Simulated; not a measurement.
Unnamed-code input:

Unnamed-code input:
```yaml
crystal:
  lattice:
    - [4.3091726909, 0.0, 0.0]
    - [-2.1545863454, 3.7318530196, 0.0]
    - [0.0, 0.0, 3.656373389]
  atoms:
    - { symbol: Li, position: [0.0, 0.0, 0.0] }
    - { symbol: C, position: [0.0, 0.3336082977, 0.5] }
    - { symbol: C, position: [0.0, 0.6663917023, 0.5] }
    - { symbol: C, position: [0.6663917023, 0.0, 0.5] }
    - { symbol: C, position: [0.3336082977, 0.0, 0.5] }
    - { symbol: C, position: [0.6663917023, 0.6663917023, 0.5] }
    - { symbol: C, position: [0.3336082977, 0.3336082977, 0.5] }
kpoints:
  mp_grid: { grid: [23, 23, 23] }
hamiltonian:
  xc: pbesol
  pseudopotentials: { paw: { folder: ./paw }, kind: paw }
scf:
  occupations: { method: fermi_dirac, width: 0.1 }
elastic: { mode: relaxed_ion, stencil: two_point, amplitude: 0.005, f_tol: 0.0005 }
```

Output (shortened):

```
Pseudopotentials: kind: paw
Pseudopotential: Li, paw, valence charge 3
Pseudopotential: C, paw, valence charge 4
Functional definition: PBEsol
Crystal: 7 atoms, lattice volume = 58.799 Å³
Basis set: ecut = 420 eV, 1147 PW (Γ), exchange–correlation on 60×60×50 points (8 copies of the dense FFT grid, shifted against one another)
Bands: 21, of which v1, the nominal top of the filled ones, is band 14 counted from 1 (13 counted from 0)
Symmetry: 24 space group operations
Space group: P6/mmm (ITA 191), of the structure as read, at distance tolerance 3.9e-5 Å
k-points: 672 of 12167
PAW frozen core: C, regenerated for the run's functional, and the local potential with it
Initial density: superposition of atomic densities (chi_scale 0.1, normalization cell, long waves kept (reshape's long-wave potential 0.01 eV rms))
Initial wavefunctions: pseudopotential atomic-orbital guess
Eigensolver: davidson
Functional: x = pbesol(κ = 0.804, μ = 0.12345679012345678), c = pbesol(β = 0.046)
all-band conjugate gradients solve this SCF's bands
SCF 1 converged in 10 iterations: F = -1683.425713 eV  dr2 = 5.15e-14
relax step   1: F+E_penalty+E_count = -1683.42571304 eV  Δ(F+E_penalty+E_count) = +0.000e0 eV  max|allowed force component| = 4.171e-3 eV/Å  Δτ_max = 0.0000 Å  (10 SCF iters, accepted)
Crystal: 7 atoms, lattice volume = 58.799 Å³
Initial density: handed on by an earlier stage of this run
Initial wavefunctions: pseudopotential atomic-orbital guess (no wavefunctions were taken with the density)
SCF 2 converged in 6 iterations: F = -1683.425713 eV  dr2 = 2.65e-14
relax step   2: F+E_penalty+E_count = -1683.42571348 eV  Δ(F+E_penalty+E_count) = -4.442e-7 eV  max|allowed force component| = 2.038e-3 eV/Å  Δτ_max = 0.0000 Å  (6 SCF iters, accepted)
density extrapolation: transplant  |δρ|_rms = 8.503e-2 e/Å³  SAD shift = 2.202e-5 e/Å³
Crystal: 7 atoms, lattice volume = 58.799 Å³
Initial wavefunctions: those handed on with the density
SCF 3 converged in 5 iterations: F = -1683.425714 eV  dr2 = 3.83e-14
relax step   3: F+E_penalty+E_count = -1683.42571362 eV  Δ(F+E_penalty+E_count) = -1.393e-7 eV  max|allowed force component| = 6.162e-7 eV/Å  Δτ_max = 0.0000 Å  (5 SCF iters, accepted)
Crystal: 7 atoms, lattice volume = 58.799 Å³
SCF 4 converged in 7 iterations: F = -1683.425714 eV  dr2 = 4.08e-14
Crystal: 7 atoms, lattice volume = 58.505 Å³
Symmetry: 8 space group operations
k-points: 1728 of 12167
SCF 5 converged in 9 iterations: F = -1683.421119 eV  dr2 = 6.24e-15
relax step   1: F+E_penalty+E_count = -1683.42111913 eV  Δ(F+E_penalty+E_count) = +0.000e0 eV  max|allowed force component| = 6.796e-2 eV/Å  Δτ_max = 0.0000 Å  (9 SCF iters, accepted)
density extrapolation: transplant  |δρ|_rms = 8.595e-2 e/Å³  SAD shift = 3.750e-4 e/Å³
Crystal: 7 atoms, lattice volume = 58.505 Å³
SCF 6 converged in 7 iterations: F = -1683.421244 eV  dr2 = 2.47e-14
relax step   2: F+E_penalty+E_count = -1683.42124425 eV  Δ(F+E_penalty+E_count) = -1.251e-4 eV  max|allowed force component| = 2.624e-2 eV/Å  Δτ_max = 0.0005 Å  (7 SCF iters, accepted)
density extrapolation: transplant  |δρ|_rms = 8.595e-2 e/Å³  SAD shift = 2.474e-4 e/Å³
Crystal: 7 atoms, lattice volume = 58.505 Å³
SCF 7 converged in 7 iterations: F = -1683.421268 eV  dr2 = 4.83e-15
relax step   3: F+E_penalty+E_count = -1683.42126779 eV  Δ(F+E_penalty+E_count) = -2.354e-5 eV  max|allowed force component| = 1.650e-4 eV/Å  Δτ_max = 0.0003 Å  (7 SCF iters, accepted)
Crystal: 7 atoms, lattice volume = 58.505 Å³
SCF 8 converged in 8 iterations: F = -1683.421268 eV  dr2 = 2.59e-14
Crystal: 7 atoms, lattice volume = 59.093 Å³
Basis set: ecut = 420 eV, 1155 PW (Γ), exchange–correlation on 60×60×50 points (8 copies of the dense FFT grid, shifted against one another)
SCF 9 converged in 9 iterations: F = -1683.421429 eV  dr2 = 6.73e-15
relax step   1: F+E_penalty+E_count = -1683.42142859 eV  Δ(F+E_penalty+E_count) = +0.000e0 eV  max|allowed force component| = 5.918e-2 eV/Å  Δτ_max = 0.0000 Å  (9 SCF iters, accepted)
density extrapolation: transplant  |δρ|_rms = 8.414e-2 e/Å³  SAD shift = 5.414e-4 e/Å³
Crystal: 7 atoms, lattice volume = 59.093 Å³
SCF 10 converged in 7 iterations: F = -1683.421548 eV  dr2 = 2.36e-14
relax step   2: F+E_penalty+E_count = -1683.42154816 eV  Δ(F+E_penalty+E_count) = -1.196e-4 eV  max|allowed force component| = 3.258e-3 eV/Å  Δτ_max = 0.0007 Å  (7 SCF iters, accepted)
density extrapolation: transplant  |δρ|_rms = 8.414e-2 e/Å³  SAD shift = 3.226e-5 e/Å³
Crystal: 7 atoms, lattice volume = 59.093 Å³
SCF 11 converged in 6 iterations: F = -1683.421549 eV  dr2 = 1.35e-14
relax step   3: F+E_penalty+E_count = -1683.42154853 eV  Δ(F+E_penalty+E_count) = -3.743e-7 eV  max|allowed force component| = 6.555e-5 eV/Å  Δτ_max = 0.0000 Å  (6 SCF iters, accepted)
Crystal: 7 atoms, lattice volume = 59.093 Å³
SCF 12 converged in 8 iterations: F = -1683.421549 eV  dr2 = 1.56e-14
Crystal: 7 atoms, lattice volume = 58.505 Å³
SCF 13 converged in 8 iterations: F = -1683.425071 eV  dr2 = 6.98e-14
relax step   1: F+E_penalty+E_count = -1683.42507098 eV  Δ(F+E_penalty+E_count) = +0.000e0 eV  max|allowed force component| = 3.505e-3 eV/Å  Δτ_max = 0.0000 Å  (8 SCF iters, accepted)
density extrapolation: transplant  |δρ|_rms = 8.523e-2 e/Å³  SAD shift = 3.794e-5 e/Å³
Crystal: 7 atoms, lattice volume = 58.505 Å³
SCF 14 converged in 6 iterations: F = -1683.425071 eV  dr2 = 2.81e-15
relax step   2: F+E_penalty+E_count = -1683.42507139 eV  Δ(F+E_penalty+E_count) = -4.119e-7 eV  max|allowed force component| = 1.064e-6 eV/Å  Δτ_max = 0.0000 Å  (6 SCF iters, accepted)
Crystal: 7 atoms, lattice volume = 58.505 Å³
SCF 15 converged in 7 iterations: F = -1683.425071 eV  dr2 = 4.49e-14
Crystal: 7 atoms, lattice volume = 59.093 Å³
Basis set: ecut = 420 eV, 1171 PW (Γ), exchange–correlation on 60×60×50 points (8 copies of the dense FFT grid, shifted against one another)
SCF 16 converged in 8 iterations: F = -1683.425741 eV  dr2 = 6.43e-14
relax step   1: F+E_penalty+E_count = -1683.42574100 eV  Δ(F+E_penalty+E_count) = +0.000e0 eV  max|allowed force component| = 3.354e-3 eV/Å  Δτ_max = 0.0000 Å  (8 SCF iters, accepted)
density extrapolation: transplant  |δρ|_rms = 8.484e-2 e/Å³  SAD shift = 3.614e-5 e/Å³
Crystal: 7 atoms, lattice volume = 59.093 Å³
SCF 17 converged in 6 iterations: F = -1683.425741 eV  dr2 = 4.63e-15
relax step   2: F+E_penalty+E_count = -1683.42574138 eV  Δ(F+E_penalty+E_count) = -3.770e-7 eV  max|allowed force component| = 2.573e-6 eV/Å  Δτ_max = 0.0000 Å  (6 SCF iters, accepted)
Crystal: 7 atoms, lattice volume = 59.093 Å³
SCF 18 converged in 8 iterations: F = -1683.425741 eV  dr2 = 1.51e-14
Crystal: 7 atoms, lattice volume = 58.799 Å³
Basis set: ecut = 420 eV, 1151 PW (Γ), exchange–correlation on 60×60×50 points (8 copies of the dense FFT grid, shifted against one another)
Symmetry: 4 space group operations
k-points: 3180 of 12167
SCF 19 converged in 8 iterations: F = -1683.425629 eV  dr2 = 8.02e-15
relax step   1: F+E_penalty+E_count = -1683.42562908 eV  Δ(F+E_penalty+E_count) = +0.000e0 eV  max|allowed force component| = 6.043e-3 eV/Å  Δτ_max = 0.0000 Å  (8 SCF iters, accepted)
density extrapolation: transplant  |δρ|_rms = 8.503e-2 e/Å³  SAD shift = 2.668e-4 e/Å³
Crystal: 7 atoms, lattice volume = 58.799 Å³
SCF 20 converged in 6 iterations: F = -1683.425635 eV  dr2 = 3.62e-14
relax step   2: F+E_penalty+E_count = -1683.42563540 eV  Δ(F+E_penalty+E_count) = -6.317e-6 eV  max|allowed force component| = 9.322e-4 eV/Å  Δτ_max = 0.0005 Å  (6 SCF iters, accepted)
density extrapolation: transplant  |δρ|_rms = 8.503e-2 e/Å³  SAD shift = 4.866e-5 e/Å³
Crystal: 7 atoms, lattice volume = 58.799 Å³
SCF 21 converged in 6 iterations: F = -1683.425636 eV  dr2 = 1.25e-15
relax step   3: F+E_penalty+E_count = -1683.42563555 eV  Δ(F+E_penalty+E_count) = -1.541e-7 eV  max|allowed force component| = 8.831e-6 eV/Å  Δτ_max = 0.0001 Å  (6 SCF iters, accepted)
Crystal: 7 atoms, lattice volume = 58.799 Å³
SCF 22 converged in 8 iterations: F = -1683.425636 eV  dr2 = 1.45e-14
Crystal: 7 atoms, lattice volume = 58.799 Å³
SCF 23 converged in 8 iterations: F = -1683.425629 eV  dr2 = 7.72e-15
relax step   1: F+E_penalty+E_count = -1683.42562908 eV  Δ(F+E_penalty+E_count) = +0.000e0 eV  max|allowed force component| = 6.043e-3 eV/Å  Δτ_max = 0.0000 Å  (8 SCF iters, accepted)
density extrapolation: transplant  |δρ|_rms = 8.503e-2 e/Å³  SAD shift = 3.154e-4 e/Å³
Crystal: 7 atoms, lattice volume = 58.799 Å³
SCF 24 converged in 6 iterations: F = -1683.425636 eV  dr2 = 7.53e-14
relax step   2: F+E_penalty+E_count = -1683.42563555 eV  Δ(F+E_penalty+E_count) = -6.470e-6 eV  max|allowed force component| = 1.595e-4 eV/Å  Δτ_max = 0.0005 Å  (6 SCF iters, accepted)
Crystal: 7 atoms, lattice volume = 58.799 Å³
SCF 25 converged in 7 iterations: F = -1683.425636 eV  dr2 = 1.10e-14
SCF converged after 7 iterations
Stability not checked: this state was not tested for a lower state beside it, because too few of the mixer's solves of this state at the end of the SCF gave a …
Free energy (F): -1683.425714 eV
Harris-Foulkes:  -1683.425714 eV  (|F-HF|=2.27e-13)
Internal energy: -1683.388991 eV  (E = F + TS)
E sigma→0 (E₀):  -1683.407352 eV
Entropy (-TS):   -0.036722 eV (-5.246 meV/atom)
Fermi energy:    8.597740 eV
--- Per-component energies (eV) ---
  E_band       = -114.697263
  E_kinetic    = 551.878140
  E_local      = -994.830572  (includes V_loc(G=0)·N_el)
  E_nonlocal   = 120.283186
  E_hartree    = 316.139976
  E_xc         = -290.480323
  E_vxc        = -359.966985  (∫ρ·V_xc dr)
  E_paw        = -599.904885  (= ΣΔE_a)
  E_vpaw       = -64.341346  (= ΣTr[D̂ρ^β])
  E_aug_tail   = 0.000360  (compensation charges beyond the density's cutoff)
  E_ewald      = -786.601477
  E_core_change = 0.126603  (= ΣΔE_core)
  E_smearing   = -0.036722  (= −TS)
  E_closure    =  0.000000  (closes the sum)
  Σ components = -1683.425714   (vs F -1683.425714, Δ=0.00e0)
--- Forces (eV/Å), atoms counted from 1 ---
  atom   1  Li     0.00000000     0.00000000     0.00000000
  atom   2  C      0.00000043    -0.00000075     0.00000000
  atom   3  C     -0.00000043     0.00000075     0.00000000
  atom   4  C      0.00000087     0.00000000     0.00000000
  atom   5  C     -0.00000087     0.00000000     0.00000000
  atom   6  C      0.00000043     0.00000075     0.00000000
  atom   7  C     -0.00000043    -0.00000075     0.00000000
  max |Σ_I F_I| component: 6.94e-18 eV/Å
--- Stress (GPa, compression-positive) ---
        0.055934       0.000000       0.000000
        0.000000       0.055934       0.000000
        0.000000       0.000000       0.179155
  P = ⅓ Tr σ = 0.0970 GPa (0.970 kbar)
  The stress holds the Pulay correction. Without it, at fixed plane waves, as pw.x and ABINIT print it: P = -0.2217 GPa
  The stress includes an estimate of the error left by incomplete SCF convergence (largest component  0.0000 GPa; it does not cover the PAW one-centre terms).
--- Band table (eV; the first three rows and the last of 672) ---
  k-point 0: bands = ["-38.3376", "-12.1835", "-5.4657", "-5.4657", "-5.1590", "-5.1590", "-3.3772", "-3.0996", "-0.0781", "4.3045", "4.3045", "7.2347", "7.2347", "7.5804", "7.5804", "10.0284", "15.0065", "15.0065", "15.8637", "15.8637", "16.5483"]
  k-point 1: bands = ["-38.3376", "-12.1815", "-5.4631", "-5.4631", "-5.1571", "-5.1571", "-3.3783", "-3.0983", "-0.1030", "4.3049", "4.3049", "7.2024", "7.2024", "7.5595", "7.5595", "10.0940", "15.0300", "15.0300", "15.9085", "15.9085", "16.5552"]
  k-point 2: bands = ["-38.3375", "-12.1757", "-5.4553", "-5.4553", "-5.1512", "-5.1512", "-3.3814", "-3.0941", "-0.1748", "4.3061", "4.3061", "7.1101", "7.1101", "7.4991", "7.4991", "10.2875", "15.0875", "15.0875", "16.0514", "16.0514", "16.5759"]
  k-point 671: bands = ["-38.3353", "-9.7970", "-9.4869", "-9.2254", "-2.6362", "-2.0861", "-2.0501", "1.4690", "1.4771", "1.5719", "1.6022", "1.6802", "1.8930", "10.7832", "11.3244", "11.6499", "14.2685", "14.6677", "14.7349", "16.6986", "16.8784"]
  band table: 21 of 21 bands, residual norms ≤ 1.0e-3 eV
--- Elastic constants: 3 strain directions × 2 members + reference (group order 24) ---
  dense FFT box of the reference and of every strained cell: 30×30×25
  strains applied: 11, 33, 23; error gains …
  reference relaxed by the batch: 3 steps …
  largest displacement 4.7e-5 Å; the constants are those of the deck's cell at these positions:
  atoms:
    - { symbol: Li, position: [0.0, 0.0, 0.0] }
    - { symbol: C, position: [-2.7755575615628914e-17, 0.3336191183320849, 0.5] }
    - { symbol: C, position: [5.551115123125783e-17, 0.6663808816679152, 0.5] }
    - { symbol: C, position: [0.6663808816679151, 0.0, 0.5] }
    - { symbol: C, position: [0.3336191183320849, 0.0, 0.5] }
    - { symbol: C, position: [0.6663808816679151, 0.6663808816679152, 0.5] }
    - { symbol: C, position: [0.33361911833208496, 0.33361911833208496, 0.5] }
  C = ∂σ_k/∂η_j (tension-positive GPa; Voigt order 11 22 33 23 13 12):
       940.258    160.674      1.806      0.000      0.000      0.000
       160.674    940.258      1.806      0.000      0.000      0.000
         1.942      1.942     68.232      0.000      0.000      0.000
         0.000      0.000      0.000     18.797      0.000      0.000
         0.000      0.000      0.000      0.000     18.797      0.000
         0.000      0.000      0.000      0.000      0.000    389.792
  reference stress σ⁰ (GPa):     -0.056     -0.056     -0.179      0.000      0.000      0.000
  moduli (Voigt/Reuss/Hill, GPa): K = 253.07/61.07/157.07   G = 204.43/37.95/121.19   E = 289.20   ν = 0.193
  mechanically stable: yes (min eigenvalue of sym C = 18.80 GPa)
  strain η (Voigt 11):  stress-route row diagonal C_11 = 940.26 GPa, energy-path curvature d²(F+E_count+ΔE)/dδ²/Ω₀ = 940.27 GPa
         δ    σ_11 (GPa)             F (eV)   n_scf  n_hpsi   n_pw
    -5.000e-3      -4.8127       -1683.4212678       8  654891   1166   relax 3 steps, max|allowed force component| 1.65e-4 eV/Å
     5.000e-3       4.5899       -1683.4215485       8  658433   1179   relax 3 steps, max|allowed force component| 6.55e-5 eV/Å
  strain η (Voigt 33):  stress-route row diagonal C_33 = 68.23 GPa, energy-path curvature d²(F+E_count+ΔE)/dδ²/Ω₀ = 68.22 GPa
         δ    σ_33 (GPa)             F (eV)   n_scf  n_hpsi   n_pw
    -5.000e-3      -0.5256       -1683.4250714       7  237280   1168   relax 2 steps, max|allowed force component| 1.06e-6 eV/Å
     5.000e-3       0.1567       -1683.4257414       8  249201   1176   relax 2 steps, max|allowed force component| 2.57e-6 eV/Å
  strain η (Voigt 23):  stress-route row diagonal C_44 = 18.80 GPa, energy-path curvature d²(F+E_count+ΔE)/dδ²/Ω₀ = 18.87 GPa
         δ    σ_23 (GPa)             F (eV)   n_scf  n_hpsi   n_pw
    -5.000e-3      -0.0940       -1683.4256356       8  1192388   1174   relax 3 steps, max|allowed force component| 8.83e-6 eV/Å
     5.000e-3       0.0940       -1683.4256356       7  1167920   1174   relax 2 steps, max|allowed force component| 1.60e-4 eV/Å
```

Cost: about 50 core-minutes (a rough figure) on shared cores.

The first step of the workflow began from a Materials Project structure, measured or hypothetical; the Crystallography Open Database copy checked does not list it. Its standing as an ambient phase is unchecked. The cell was relaxed with PBEsol under the symmetry of its start; its stability against distortions is not shown here. As this level gives no gap, shear constants depend on the k-mesh and smearing (Fermi–Dirac, 0.1 eV here).

Potentials: the earlier of the program's two PAW sets. The files were generated under PBE; for other functionals the program regenerates the frozen cores, and for LDA and PBEsol the local potential too.

The unnamed code is a plane-wave DFT program.
